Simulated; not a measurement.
# BePd: projected DOS by orbital

```yaml
crystal:
  lattice:
    - [2.81300, 0.00000, 0.00000]
    - [0.00000, 2.81300, 0.00000]
    - [0.00000, 0.00000, 2.81300]
  atoms:
    - { symbol: Be, position: [0.00000, 0.00000, 0.00000] }
    - { symbol: Pd, position: [0.50000, 0.50000, 0.50000] }
```

Atoms are numbered in the order listed.

The cell is COD entry 9008808, as deposited and not checked against the literature; nothing was relaxed.

Spin polarisation is left out, and whether a magnetic state lies lower isn't shown here.

Theory: DFT, PBE, all-electron LAPW, scalar-relativistic.

Sampling and basis: a Γ-centred 14×14×14 k mesh, Fermi–Dirac smearing of 0.03 eV, basis error target 1 meV/atom, no spin polarisation.

States per eV for one atom of each kind, in 0.4 eV bins named by their centres, from the Fermi level, projected on a minimal set of Löwdin-orthogonalised atomic shells; orbitals are real harmonics on the Cartesian axes, equal curves share a column, and empty bins are left out, as is all above 4.7 eV, near the top of the computed bands.

Pd2 4d:

```
# E all dz2=dx2-y2 dxz=dyz=dxy
-8.7 0.01 0.00 0.00
-8.3 0.01 0.01 0.00
-7.9 0.03 0.01 0.00
-7.5 0.07 0.02 0.01
-7.1 0.17 0.06 0.02
-6.7 0.93 0.08 0.25
-6.3 1.39 0.06 0.42
-5.9 0.44 0.01 0.14
-5.5 1.76 0.42 0.30
-5.1 3.50 1.10 0.43
-4.7 2.08 0.67 0.25
-4.3 0.94 0.26 0.14
-3.9 2.64 0.50 0.55
-3.5 1.91 0.24 0.47
-3.1 3.03 0.34 0.79
-2.7 2.42 0.28 0.62
-2.3 1.46 0.23 0.34
-1.9 0.47 0.18 0.04
-1.5 0.37 0.15 0.03
-1.1 0.09 0.02 0.02
-0.7 0.07 0.02 0.01
-0.3 0.09 0.03 0.01
0.1 0.22 0.10 0.01
0.5 0.15 0.06 0.01
0.9 0.10 0.04 0.01
1.3 0.07 0.03 0.01
1.7 0.05 0.02 0.01
2.1 0.04 0.01 0.01
2.5 0.03 0.01 0.00
2.9 0.02 0.01 0.00
3.3 0.01 0.00 0.00
3.7 0.01 0.00 0.00
```

Be1 2s:

```
# E all
-9.5 0.04
-9.1 0.11
-8.7 0.15
-8.3 0.18
-7.9 0.22
-7.5 0.25
-7.1 0.28
-6.7 0.44
-6.3 0.39
-5.9 0.03
-5.5 0.09
-5.1 0.14
-4.7 0.08
-4.3 0.01
-3.9 0.06
-3.5 0.08
-3.1 0.18
-2.7 0.16
-2.3 0.18
-1.9 0.13
-1.5 0.09
-1.1 0.07
-0.7 0.05
-0.3 0.04
0.1 0.03
0.5 0.03
0.9 0.03
1.3 0.02
1.7 0.02
2.1 0.02
2.5 0.01
2.9 0.01
3.3 0.01
```

Cost: the run behind this (2 atoms in its input) took 9.8 s on one thread (processor not recorded). The program was a development build.
